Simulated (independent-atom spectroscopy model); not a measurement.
X-ray reflectivity of B₄C / SrTiO₃

Model calculation of the specular X-ray reflectivity by Parratt recursion with Névot-Croce roughness and Henke factors; no beam divergence or background; θ is the grazing angle of incidence, not 2θ. Photon energy 17479.3 eV; layers from the top.

| layer | density (g/cm³) | thickness (nm) | roughness of its top (nm) |
| --- | --- | --- | --- |
| B₄C | 2.17 | 2.82 | 0.66 |
| SrTiO₃ | 5.12 | substrate | 0.94 |

(θ (°), log₁₀ R): (0.100, -0.03), (0.150, -0.58), (0.200, -1.79), (0.250, -2.60), (0.300, -3.43), (0.350, -4.59), (0.400, -5.54), (0.450, -4.71), (0.500, -4.58), (0.550, -4.62), (0.600, -4.76), (0.650, -4.96), (0.700, -5.21), (0.750, -5.49), (0.800, -5.81), (0.850, -6.15), (0.900, -6.50), (0.950, -6.85), (1.000, -7.17), (1.050, -7.46), (1.100, -7.72), (1.150, -7.97), (1.200, -8.23), (1.250, -8.49), (1.300, -8.78)

The reflectivity stays below one half from 0.15° on. Away from its ends the grid shows 1 minimum deeper than 0.02 in log₁₀ R, and log₁₀ R is -8.8 at 1.3°.
